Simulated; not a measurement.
BeSe:
```cif
data_Be4Se4
_chemical_formula_sum 'Se4 Be4'
_space_group_name_H-M_alt 'F-43m'
_space_group_IT_number 216
_space_group_name_Hall 'F -4 2 3'
_cell_length_a 5.08134
_cell_length_b 5.08134
_cell_length_c 5.08134
_cell_angle_alpha 90.000
_cell_angle_beta 90.000
_cell_angle_gamma 90.000
loop_
_atom_site_label
_atom_site_type_symbol
_atom_site_symmetry_multiplicity
_atom_site_Wyckoff_symbol
_atom_site_fract_x
_atom_site_fract_y
_atom_site_fract_z
_atom_site_occupancy
Se1 Se 4 c 0.25000 0.25000 0.25000 1
Be1 Be 4 a 0.00000 0.00000 0.00000 1
```
(The calculation used a cell of 2 atoms; values per cell refer to that cell.)

Relaxed with LDA.

Question: Decompose the optical modes at the zone centre into irreducible representations, and say which are infrared and Raman allowed.

Answer: Point group -43m: Γ_opt = T2. Infrared: T2. Raman: T2.

Question: Assign frequencies (DFPT, LDA (plane waves, PAW); without the LO–TO term).

Answer: T2 522 cm⁻¹.

Symmetry was held in the LDA relaxation; phonons on a q-mesh show no instability.

Potentials: the later of the program's two PAW sets.
